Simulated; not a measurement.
GaNi₃C:
```xyz
5
Lattice="3.7334 0.0000 0.0000 0.0000 3.7334 0.0000 0.0000 0.0000 3.7334" Properties=species:S:1:pos:R:3 pbc="T T T"
Ga     0.0000     0.0000     0.0000
C      1.8667     1.8667     1.8667
Ni     0.0000     1.8667     1.8667
Ni     1.8667     1.8667     0.0000
Ni     1.8667     0.0000     1.8667
```

Relaxed with PBEsol. Special points in fractions of this cell's reciprocal vectors: Γ (0.000, 0.000, 0.000); X (0.000, 0.500, 0.000); M (0.500, 0.500, 0.000); R (0.500, 0.500, 0.500).

List the band energies nearest the Fermi level at these points for PBEsol with spin–orbit coupling in a plane-wave PAW code.

In eV from the Fermi level; about four levels below and three above (degenerate sets whole), none deeper than 8.9 eV; points with the same levels are listed once.

```json
[
 {"k": "Γ", "below": "-0.94 -0.94 -0.94 -0.94 -0.71 -0.71", "above": "1.81 1.81 2.81 2.81"},
 {"k": "X", "below": "-0.06 -0.06 -0.01 -0.01", "above": "1.77 1.77 2.79 2.79"},
 {"k": "M", "below": "-0.50 -0.50 -0.40 -0.40", "above": "1.17 1.17 4.64 4.64"},
 {"k": "R", "below": "-0.91 -0.91 -0.91 -0.91", "above": "0.82 0.82 1.14 1.14 1.14 1.14"}
]
```

Space group Pm-3m (anti-perovskite). A made-up cell: these elements were put on the sites of a structure type; the Crystallography Open Database copy checked does not list it. Whether it is the stable phase at ambient conditions was not checked. Symmetry was held in the PBEsol relaxation; whether a distortion lowers the energy is not shown. The workflow began spin-polarised and lost its moments.

Potentials: the later of the program's two PAW sets.
